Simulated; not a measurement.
# FrF (CsCl-type structure)

The computed numbers are results of PBEsol, scalar-relativistic (no spin polarisation) in a plane-wave PAW code at 600 eV, Γ-centred 8×8×8 mesh, 0.05 eV Gaussian smearing; PAW files: the program's generated set soft_2.

```
Fr F
1.0
     3.69931    0.00000    0.00000
     0.00000    3.69931    0.00000
     0.00000    0.00000    3.69931
Fr F
1 1
Direct
  0.00000 0.00000 0.00000
  0.50000 0.50000 0.50000
```

The structure was built from a prototype; whether the compound forms in it isn't claimed.

**Question.** Which orbitals make up the states within about 0.6 eV of each band edge?

**Answer.** Valence edge: F 2p 95 %. Conduction edge: Fr 7s 74 %, Fr 6s 14 %, F 2s 8 %. Shares are among the projected shells; the gap is 5.18 eV.

Density of states (tetrahedra, averaged over 0.3 eV; states/eV per cell of 2 atoms; energy in eV from the Fermi level):

```tsv
E (eV)	DOS
-7.60	2.0
-7.30	1.7
-7.00	1.6
-6.70	1.8
-6.40	2.3
-6.10	2.3
-5.80	1.0
-5.50	0.0
-5.20	0.0
-4.90	0.0
-4.60	0.0
-4.30	0.0
-4.00	0.0
-3.70	0.1
-3.40	2.3
-3.10	8.1
-2.80	9.2
-2.50	0.3
-2.20	0.0
-1.90	0.0
-1.60	0.0
-1.30	0.0
-1.00	0.0
-0.70	0.0
-0.40	0.0
-0.10	0.0
0.20	0.0
0.50	0.0
0.80	0.0
1.10	0.0
1.40	0.0
1.70	0.0
2.00	0.0
2.30	0.0
2.60	0.0
2.90	0.0
3.20	0.1
3.50	0.1
3.80	0.5
4.10	0.9
4.40	1.4
4.70	2.1
5.00	2.6
5.30	1.9
5.60	1.8
5.90	1.5
```

Formal charges Fr⁺, F⁻ balance and leave closed shells on every ion, so a band insulator is expected, and the gap is 5.18 eV.

Crossing the gap moves an electron from the anion's filled p shell to the metal's empty orbitals, as in ionic insulators.

Kohn–Sham gaps of semilocal functionals lie under measured ones, often by a third or more. For elements this heavy, spin–orbit coupling would shift levels and gaps; it isn't included here.

Run time: a run of the PBEsol single point behind this (2 atoms in its input) needed 2.9 s (wall time) on 4 threads (processor not recorded). The command was `dft run input.yaml --threads 4 --pin off --max-ram 4096MiB --backend cpu --events-out ev --progress --plain --runs-dir out`. The program was a development build.
